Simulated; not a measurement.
Phonons of a relaxed structure of Ti3AlC by density-functional perturbation theory (low response-accuracy setting, no LO–TO term) at Γ and zone-boundary points with q components 0 or ½ of the primitive reciprocal vectors. All values below come from PBEsol (plane waves to 420 eV, PAW, scalar-relativistic). Γ-centred k-mesh 12×12×12, Fermi–Dirac smearing 0.05 eV. The values are rounded to 5 cm⁻¹; in metals and narrow-gap cells they move by 10 % and more with mesh and smearing.

```yaml
crystal:
  lattice:
    - [4.14066, 0.00000, 0.00000]
    - [0.00000, 4.14066, 0.00000]
    - [0.00000, 0.00000, 4.14066]
  atoms:
    - { symbol: Al, position: [0.50000, 0.50000, 0.50000] }
    - { symbol: C, position: [0.00000, 0.00000, 0.00000] }
    - { symbol: Ti, position: [0.00000, 0.50000, 0.00000] }
    - { symbol: Ti, position: [0.00000, 0.00000, 0.50000] }
    - { symbol: Ti, position: [0.50000, 0.00000, 0.00000] }
```

Space group Pm-3m (No. 221), anti-perovskite type.

```tsv
q	wavenumbers (cm⁻¹; i marks imaginary)
Γ	0 (×3), 225 (×3), 260 (×3), 265 (×3), 710 (×3)
X (½, 0, 0)	165 (×3), 190 (×2), 215, 235 (×2), 265 (×3), 365, 655, 695 (×2)
M (½, ½, 0)	20i, 135 (×2), 190, 195 (×2), 255 (×2), 280 (×2), 345, 385, 640 (×2), 685
R (½, ½, ½)	120 (×3), 180 (×3), 315 (×3), 355 (×2), 415, 645 (×3)
```

Q: What do these wavenumbers say about the structure?

A: Weak imaginary modes at M (½, ½, 0) (20i cm⁻¹); so soft a mode may come from the coarse k-mesh, and no lower structure confirms it here.

Q: The atoms are displaced along the most unstable mode at M (½, ½, 0) (largest move 0.15 Å) and cell and atoms are relaxed. What results?

A: The pattern moves Al by 0.00, C by 0.00, Ti by 1.00 (largest amplitude of each element, relative to the largest of all) and lowers the symmetry to P4/mbm (No. 127) in a cell of 10 atoms. On relaxation it ends in P4/mbm (No. 127), which differs from the parent in cell or symmetry but not in energy within the accuracy of the k-meshes; volume 0.0 %.

```cif
data_C2Al2Ti6
_chemical_formula_sum 'Al2 C2 Ti6'
_space_group_name_H-M_alt 'P4/mbm'
_space_group_IT_number 127
_space_group_name_Hall '-P 4 2ab'
_cell_length_a 5.85382
_cell_length_b 5.85382
_cell_length_c 4.14272
_cell_angle_alpha 90.000
_cell_angle_beta 90.000
_cell_angle_gamma 90.000
loop_
_atom_site_label
_atom_site_type_symbol
_atom_site_symmetry_multiplicity
_atom_site_Wyckoff_symbol
_atom_site_fract_x
_atom_site_fract_y
_atom_site_fract_z
_atom_site_occupancy
Al1 Al 2 c 0.00000 0.50000 0.50000 1
C1 C 2 a 0.00000 0.00000 0.00000 1
Ti1 Ti 4 g 0.25718 0.24282 0.00000 1
Ti2 Ti 2 b 0.50000 0.50000 0.50000 1
```

No spin polarisation in the result.

The first start was generated by placing the elements on the sites of a structure type. Materials Project lists a structure of Ti3AlC in the same space group, Pm-3m (No. 221); the sites were not compared with it, nor with measured phases.
